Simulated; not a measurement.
Simulated powder pattern, Fe Kα, λ = 1.93735 Å (kinematic, ideal powder, no thermal factors, no anomalous dispersion; the 30 strongest lines at most, above 1 %, up to 2θ = 90°):

```
2θ (°)  d (Å)  I/Imax (%)
------  -----  ----------
37.94   2.980         100
44.09   2.581          42
64.12   1.825          38
76.98   1.556          41
81.10   1.490          10
```

The pattern belongs to a structure relaxed with r²SCAN (plane waves, PAW).

The compound is BeSe.

Question: Give the crystal system and the lattice parameters.

Answer: cubic, F-43m; a = 5.162 Å.

The r²SCAN relaxation kept the symmetry of its start; phonons on a q-mesh show no instability.

Potentials: the later of the program's two PAW sets.
